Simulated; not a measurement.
# How far is this Ga4AsN3 from the hull?

Theory: DFT PBE, scalar-relativistic, plane waves, PAW. All cells share a 420 eV cutoff and Γ-centred k meshes spaced at most about 0.3 Å⁻¹ (about 0.25 or finer for metals, 2π included). No spin polarisation.

The zero of energy is the elements' standard structures at the same level (N₂ as a molecule); no fitted shifts are applied.

All energies are static (0 K, no zero-point motion). The reference form of As is held partly by dispersion forces, which this level lacks.

The competitors are the elements and 4 reference phases of this chemical system (from databases or known types: Ga2AsN, Ga3As, GaAs, GaN), relaxed at the same level; other known phases may be missing.

The candidate was reached from: As and N ordered on zinc blende sites.

Space group P-4m2 (No. 115). a = 3.424 Å, b = 3.424 Å, c = 9.706 Å, α = 90.00°, β = 90.00°, γ = 90.00°
```
atom  site  symmetry       x       y       z
  Ga    2g      2mm. 0.5000  0.0000  0.8909
  Ga    2g      2mm. 0.5000  0.0000  0.3299
  As    1d      -4m2  0.0000  0.0000  0.5000
   N    1a      -4m2  0.0000  0.0000  0.0000
   N    2f      2mm. 0.5000  0.5000  0.2186
```

The lowest competing mixture at this composition:

```json
{"phase": "GaAs", "space group": "F-43m (No. 216)", "source": "COD", "share of atoms": "0.2500", "ΔE_f (eV/atom)": "-0.352"}
{"phase": "GaN", "space group": "P6_3mc (No. 186)", "source": "Materials Project", "share of atoms": "0.7500", "ΔE_f (eV/atom)": "-0.443"}
```

**Question.** What are the hull's energy here, the candidate's formation energy and its margin?

**Answer.** The hull lies at -0.420 eV/atom, the weighted sum of the last column. The candidate has -0.194 eV/atom, which is 0.23 eV/atom above it. The candidate matches no cell in the subsets of the Crystallography Open Database and the Materials Project at hand. The margin is far too high for a likely synthesis.
